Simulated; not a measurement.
# AcSe2 in the fluorite structure

Method: PBE, scalar-relativistic; no spin polarisation; PAW, 600 eV, 6×6×6 k-mesh, Gaussian smearing of 0.05 eV. The datasets are the program's generated set soft_2.

```
CELL_PARAMETERS angstrom
0.00000 3.67995 3.67995
7.35990 0.00000 7.35990
3.67995 3.67995 0.00000
ATOMIC_POSITIONS crystal
Ac 0.00000 0.00000 0.00000
Se 0.25000 0.12500 0.25000
Se 0.75000 0.37500 0.75000
Ac 0.00000 0.50000 0.00000
Se 0.25000 0.62500 0.25000
Se 0.75000 0.87500 0.75000
```

The cell came from substitution into a structure type; whether the compound takes it is for experiment to say.

The cell above (space group Fm-3m at a tolerance of 0.05 Å) comes from a relaxation within its symmetry on a finer mesh. All atoms were then moved at random (spread 0.10 Å) and the cell was relaxed without symmetry at fixed volume.

**Question.** What does it relax into?

**Answer.** It doesn't stay. The energy falls by 249.4 meV/atom and the symmetry goes from Fm-3m to C2/m (No. 12, tolerance 0.05 Å). The gap goes from zero (metallic) to 1.55 eV. At this fixed volume the new structure stands at -1.1 GPa, so it isn't at equilibrium, and relaxing the volume would lower it further.

The relaxed cell:

```xyz
6
Lattice="-0.0052 3.2499 3.9790 7.7958 0.1524 7.7953 3.9776 3.2483 -0.0035" Properties=species:S:1:pos:R:3 pbc="T T T"
Ac   -0.1409   -0.1948   -0.1934
Se    2.0292    1.2674    1.9774
Se    6.0078    5.2657    5.9574
Ac    4.2055    0.2325    4.1528
Se    5.9976    2.0641    5.9462
Se    9.8348    4.6251    9.7836
```

Conventional cell at that tolerance: a = 8.59 Å, b = 5.63 Å, c = 8.34 Å, α = 90.00°, β = 98.72°, γ = 90.00°.

```
step (a selection, trial steps included)  E − E(end) (meV/atom)
                                       1                  271.4
                                       2                  242.4
                                       3                  202.2
                                       4                   82.9
                                       5                   11.9
                                       6                    5.2
                                       7                   14.3
                                       8                    0.3
                                       9                    0.1
                                      10                    0.0
                                      11                    0.0
```

No spin–orbit coupling, a notable omission for heavy elements. The k-mesh is coarse, so small energy differences aren't converged.

Wall times with 6 atoms in the input, where recorded: PBE single point, 72 s; PBE fixed-volume relaxation, 37 min. They ran on 2 threads (processor not recorded). This isn't a like-for-like benchmark. The program was a development build.
